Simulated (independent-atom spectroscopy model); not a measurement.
## LaGe₂Rh₂: microprobe k-ratios

Material: LaGe₂Rh₂, density 8.72 g/cm³ (from a DFT-relaxed cell). Simulated microprobe data: single-scattering Monte Carlo (8000 tracks, Dirac elastic cross sections, Joy-Luo stopping), k-ratios against notional pure-element standards, absorption on the way out, no fluorescence or Coster-Kronig feeding. H to Be give no line.

Beam 20 keV at normal incidence, take-off angle 40°.

```csv
line,mass share (%),k-ratio,k / mass fraction,escaping fraction,mean depth (nm)
La Lα,28.4,0.247,0.87,0.83,290
Ge Lα,29.6,0.138,0.47,0.27,340
Rh Lα,42.0,0.368,0.88,0.69,320
```

Run: 1.1 s of CPU time on 1 thread of Intel(R) Xeon(R) Processor @ 2.60GHz (shared host), peak memory 0.87 GiB. The time includes the standards where they had not yet been cached.
